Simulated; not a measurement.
Relaxed-ion elastic tensor of HfC (zinc blende, F-43m) in GPa (Voigt order), DFT-PBEsol with PAW potentials; density 10.15 g/cm³, 15.59 Å³ per atom.

```
     1    2    3     4     5     6
-  ---  ---  ---  ----  ----  ----
1  171  159  159   0.0   0.0   0.0
2  159  171  159   0.0   0.0   0.0
3  159  159  171   0.0   0.0   0.0
4  0.0  0.0  0.0  55.0   0.0   0.0
5  0.0  0.0  0.0   0.0  55.0   0.0
6  0.0  0.0  0.0   0.0   0.0  55.0
```

Is the crystal mechanically stable?

Yes: the smallest eigenvalue of C is 12.3 GPa.

Work out the Voigt, Reuss and Hill averages.

K_V = 163, K_R = 163, K_H = 163; G_V = 35.5, G_R = 13.2, G_H = 24.3 GPa.

Give Young's modulus, Poisson's ratio, Pugh's ratio and the universal anisotropy index.

E = 9KG/(3K + G) = 69.5 GPa; ν = 0.43; K/G = 6.69 (ductile by the Pugh limit of 1.75); A_U = 5G_V/G_R + K_V/K_R − 6 = 8.46.

Estimate the sound speeds and the Debye temperature.

v_l = √((K + 4G/3)/ρ) = 4390 m/s, v_t = √(G/ρ) = 1550 m/s, mean 1760 m/s; Θ = (h/k)(3n/4πV)^(1/3) v_m = 210 K.

Give the Zener ratio and Young's modulus along [100], [110] and [111].

A = 2C44/(C11 − C12) = 8.94; 1/E = S11 − 2(S11 − S12 − S44/2)Γ with Γ = 0, 1/4, 1/3 gives 18.2, 53.3, 148 GPa.

Solve the Christoffel equation for the three sound speeds along [100], [110], [111].

Eigenvalues of C_ijkl n_j n_l equal ρv². In km/s, slowest first: [100] 2.33, 2.33, 4.11; [110] 0.78, 2.33, 4.66; [111] 1.49, 1.49, 4.82.

The start of the workflow was typed in or built on a structure type; neither database checked (COD, Materials Project) lists it. It is not the phase usual at ambient conditions (space group No. 225). Symmetry was held in the PBEsol relaxation; whether a distortion lowers the energy is not shown. No spin polarisation was allowed. Spin–orbit coupling is left out wherever it is not named.

Potentials: the earlier of the program's two PAW sets. The files were generated under PBE; for other functionals the program regenerates the frozen cores, and for LDA and PBEsol the local potential too.
